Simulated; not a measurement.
# 33S NMR of the central transition in MoS2 under strain

Cell: an entry of the Crystallography Open Database (COD), relaxed with PBE at fixed cell and then changed (z stretched by 1 %, ions relaxed).

```cif
data_structure
_symmetry_space_group_name_H-M 'P 1'
_symmetry_Int_Tables_number 1
_cell_length_a 3.1400
_cell_length_b 3.1400
_cell_length_c 12.6553
_cell_angle_alpha 90.000
_cell_angle_beta 90.000
_cell_angle_gamma 120.000
_cell_volume 108.06
loop_
_atom_site_label
_atom_site_type_symbol
_atom_site_fract_x
_atom_site_fract_y
_atom_site_fract_z
_atom_site_occupancy
Mo1 Mo 0.33333 0.66667 0.25000 1
Mo2 Mo 0.66667 0.33333 0.75000 1
S3 S 0.33333 0.66667 0.62564 1
S4 S 0.66667 0.33333 0.12564 1
S5 S 0.33333 0.66667 0.87436 1
S6 S 0.66667 0.33333 0.37436 1
```

Atom numbers follow the list; atoms alike are taken as one site, whose name carries the number of the first.

Level of theory: DFT, PBE, plane waves and PAW, scalar-relativistic, collinear spin, 420 eV cutoff, Γ-centred 16×16×4 k-points, Fermi–Dirac smearing 0.02 eV. Start moments as typed (μB): 2 on each Mo, none on the rest.

33S has I = 3/2 and Q = -69.40 mb (Pyykkö 2018); at 14.1 T its Larmor frequency is ν₀ = 46.1 MHz. Only the quadrupole interaction is simulated: positions count from each site's isotropic chemical shift, and shift anisotropy, dipolar and J coupling are left out.

Simulated pattern of one S site (static powder, Gaussian broadening 10 kHz):

| offset (kHz) | height |
| --- | --- |
| -149.8 | 3 |
| -139.4 | 81 |
| -129.0 | 100 |
| -118.6 | 63 |
| -108.2 | 51 |
| -97.8 | 44 |
| -87.4 | 40 |
| -77.0 | 38 |
| -66.6 | 36 |
| -56.2 | 35 |
| -45.8 | 33 |
| -35.3 | 33 |
| -24.9 | 32 |
| -14.5 | 32 |
| -4.1 | 31 |
| 6.3 | 26 |
| 16.7 | 27 |
| 27.1 | 29 |
| 37.5 | 31 |
| 47.9 | 36 |
| 58.3 | 45 |
| 68.7 | 71 |
| 79.1 | 57 |
| 89.5 | 2 |

Question: Which |C_Q| and η does the pattern imply?

Answer: The pattern spans 215 kHz before broadening and its centre of gravity is at -41.3 kHz, which fixes P_Q; the places of the horns and steps fix η. That gives P_Q = 8.73 MHz, |C_Q| = 8.73 MHz and η = 0.00. The sign of C_Q can't be read from the pattern.

An axis of threefold or higher order runs through S, so V_zz lies along it and η is zero.

Without spin–orbit coupling (the program notes it for Mo) the gradients can shift by some per cent, and by up to a factor of two, as the program warns. The start moments die out, and the run ends without spin.

Run time: the run behind this (6 atoms in its input) took 37 s (wall time) on one thread of AMD EPYC 9R45 (Zen 5), with a peak memory of 0.9 GiB. The command was `dft run input.yaml --threads 1 --pin off --max-ram 3072MiB --backend cpu --events-out ev --progress --plain --runs-dir out`. The host was shared, and the program was a development build.
